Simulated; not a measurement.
Sc2In: a bulk modulus from differences

The structure comes from a proposed guess, relaxed at this level; another structure or a mixture of phases may lie lower.

Computed with DFT PBE, scalar-relativistic, plane waves, PAW. Settings of the last relaxation (6-atom cell): 420 eV, 6×6×6 k points, Gaussian smearing of 0.10 eV, no spin polarisation.

```yaml
crystal:
  lattice:
    - [5.05959, 0.00000, 0.00000]
    - [-2.52980, 4.38173, 0.00000]
    - [0.00000, 0.00000, 6.29262]
  atoms:
    - { symbol: Sc, position: [0.33333, 0.66667, 0.75000] }
    - { symbol: Sc, position: [0.66667, 0.33333, 0.25000] }
    - { symbol: Sc, position: [0.00000, 0.00000, 0.50000] }
    - { symbol: Sc, position: [0.00000, 0.00000, 0.00000] }
    - { symbol: In, position: [0.66667, 0.33333, 0.75000] }
    - { symbol: In, position: [0.33333, 0.66667, 0.25000] }
```

The cell was set to several volumes, with shape and atoms relaxed at each where symmetry leaves them free. Pressure is positive in compression, and energies count from the lowest row. No row has a gap on its mesh.

```tsv
row	V (Å³/atom)	P (GPa)	ΔE (meV/atom)
1	20.461	10.97	85.7
2	21.158	?	?
3	21.856	4.65	19.1
4	22.553	2.14	4.5
5	23.251	-0.01	0.0
6	23.949	-1.85	4.2
7	24.646	-3.44	15.9
8	25.576	-5.20	41.3
```

**Question.** Find B = −V·ΔP/ΔV from rows 4 and 6 and from rows 1 and 3, and from the two its slope B′ and its value B0 at zero pressure.

**Answer.** Rows 4 and 6 give −(22.553 + 23.949)/2 × (-1.85 − (2.14))/(23.949 − 22.553) = 66.5 GPa at a mean pressure of 0.15 GPa. Rows 1 and 3 give −(20.461 + 21.856)/2 × (4.65 − (10.97))/(21.856 − 20.461) = 95.9 GPa at a mean pressure of 7.81 GPa. So B′ = (95.9 − 66.5)/(7.81 − (0.15)) = 3.84 and B0 = 66.5 − 3.84 × (0.15) = 65.9 GPa. A third-order Birch–Murnaghan fit to all the energies gives B0 = 66.5 GPa and B′ = 4.1.

**Question.** Estimate the pressure and energy of row 2.

**Answer.** From row 5, V0 = 23.251 × (1 + (-0.01)/65.9) = 23.247 Å³/atom. Murnaghan's form P = (B0/B′)·[(V0/V)^B′ − 1] gives (65.9/3.84) × [(23.247/21.158)^3.84 − 1] = 7.48 GPa; the computed pressure is 7.57 GPa, so the estimate is off by -0.09 GPa. The work of compression from row 3, with the mean of the two pressures, gives ΔE = 19.1 + (7.48 + 4.65)/2 × (21.856 − 21.158)/160.2 × 1000 = 45.5 meV/atom (1 eV/Å³ = 160.2 GPa); the computed value is 45.5 meV/atom.

The cell is a metal run without spin; a magnetic state may lie lower. All volumes keep the k mesh of the relaxed cell. A later test with randomly moved atoms came back to the same energy, though modes that don't fit the test's cell weren't probed.

Wall times with 6 atoms in the input, where recorded: PBE fixed-volume relaxation (7 runs), 16 to 32 s each; PBE cell relaxation (2 runs), 8.7 to 47 s each. They ran on one thread of Intel Xeon Platinum 8488C (Sapphire Rapids). Launch command: `dft run input.yaml --threads 1 --pin off --max-ram 2560MiB --backend cpu --events-out ev --progress --plain --runs-dir out`. The times give a sense of scale, and aren't a controlled comparison. The hosts were shared, so the times are rough. The program was a development build.
